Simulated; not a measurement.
# Property card for Ta2O5

Ta₂O₅:
```
Ta2O5
1.0
    3.83932     0.00000     0.00000
    0.00000     3.85882     0.00000
   -1.91710     0.00000     6.50126
Ta O
2 5
Direct
  0.64616   0.00000   0.79225
  0.35384   0.00000   0.20775
  0.64990   0.50000   0.79913
  0.35010   0.50000   0.20087
  0.18523   0.00000   0.87028
  0.81477   0.00000   0.12972
  0.50000   0.00000   0.50000
```

Space group Cmmm (No. 65); conventional cell a = 3.839 Å, b = 13.003 Å, c = 3.859 Å, α = 90.00°, β = 90.00°, γ = 90.00°.

Method: DFT-PBEsol with PAW potentials. Geometry: relaxed at this level of theory. Other levels are named where they apply.

### Cell and energy

```
Quantity                                                      Result
-----------------------------------------------------  -------------
Volume per atom                                             13.76 Å³
Density                                                   7.62 g/cm³
Formation energy from the elements (no fitted shifts)  -2.84 eV/atom
```

### Electronic structure

```
Quantity                                                                                                          Value
------------------------------------------------  ---------------------------------------------------------------------
Band gap                                                                                             2.17 eV (indirect)
Valence-band maximum                              at E (k = 0.500, 0.500, 0.500 in fractions of the reciprocal vectors)
Conduction-band minimum                           at B (k = 0.000, 0.000, 0.500 in fractions of the reciprocal vectors)
Smallest direct gap on the standard path                                                                        2.80 eV
Electron effective mass                                                            0.23, 0.32, 11 mₑ (principal values)
Electron effective mass with spin–orbit coupling                                  0.23, 0.35, 7.4 mₑ (principal values)
HSE06 gap on the PBEsol cell                                                                                    3.65 eV
Gap with spin–orbit coupling                                                                                    2.15 eV
```

### Dielectric response

```
Quantity                                                            Value
----------------------------------------  -------------------------------
Electronic dielectric constant ε∞ (DFPT)  4.72 (xx), 6.71 (yy), 4.75 (zz)
Born charges (a third of the trace)          Ta +7.98, O -3.47 to -2.90 e
```

### Phonons

```
Quantity                                                                     Result
--------------------------------------------------  -------------------------------
Highest zone-centre frequency (without LO–TO term)                        850 cm^-1
Zone-centre stability                               unstable, softest mode 16i cm⁻¹
Dynamical stability on the path                          unstable, down to 17i cm⁻¹
```

The workflow started from a Materials Project entry (that database holds measured and hypothetical structures alike); the Crystallography Open Database copy checked does not list it. COD files the formula under space group No. 49. Whether it is the stable phase at ambient conditions was not checked. Symmetry was held in the PBEsol relaxation. No spin polarisation was allowed. Point labels and valley counts follow the cell and symmetry of the run, lower than the named group. The references are the lowest solids computed at this level, not always the standard phases (solids in place of the gases). Spin–orbit coupling is left out wherever it is not named.

Potentials: the earlier of the program's two PAW sets. The files were generated under PBE; for other functionals the program regenerates the frozen cores, and for LDA and PBEsol the local potential too.
